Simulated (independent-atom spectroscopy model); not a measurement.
Line intensities are computed for a thin foil, without absorption or detector efficiency. Only a fixed set of main lines is modelled (Kα, Kβ; from Sc Lℓ, Lη, Lα, Lβ1-4,6,15, Lγ1-3; from Gd Mα and Mβ, which are rough), and Siegbahn partners within 80 eV are merged at their weighted mean. Lines under 0.5 % are left out. Conditions: 200 keV beam, spectrum up to 20 keV.

Question: Which composition gives this spectrum?

```csv
energy (keV),relative intensity
1.487,100.0
1.554,1.3
4.121,1.5
4.649,38.1
5.042,16.9
5.062,2.6
5.143,4.0
5.384,6.2
5.792,2.8
6.069,1.5
```

In this model the signal per atom, relative to the largest, is 0.874 for the peak at 1.487, 1.00 for the peak at 4.649.

A. La₃Al
B. LaAl₃
C. LaAl
D. LaAl₄

Answer: B. Assignments: 1.487 Al Kα1,2, 1.554 Al Kβ1,3, 4.121 La Lℓ, 4.649 La Lα1,2, 5.042 La Lβ1, 5.062 La Lβ4, 5.143 La Lβ3, 5.384 La Lβ2,15, 5.792 La Lγ1, 6.069 La Lγ2,3. Intensity over signal per atom gives Al 100.0/0.874 ≈ 110, La 38.1/1.00 ≈ 38, in the ratio 3 : 1.
